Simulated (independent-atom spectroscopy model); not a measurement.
**NbCr₂: electron backscattering and penetration**

Material: NbCr₂, density 7.712 g/cm³ (from a cell in the Crystallography Open Database). Monte Carlo simulation with 6000 electron tracks, free-atom Dirac elastic cross sections and the Joy-Luo stopping power; no straggling, secondaries or channelling.

Beam tilt 30° from the normal.

```
beam (keV)  backscatter coefficient  mean exit energy / beam energy  depth holding 99 % of tracks (nm)  median deposition depth (nm)  radius holding 90 % of exits (nm)
         3                     0.35                            0.70                                 57                            16                                 31
        15                     0.36                            0.71                                720                           210                                420
        30                     0.36                            0.71                               2300                           690                               1400
```

Run: 1.9 s of CPU time on 1 thread of Intel(R) Xeon(R) Processor @ 2.60GHz (shared host), peak memory 0.87 GiB.
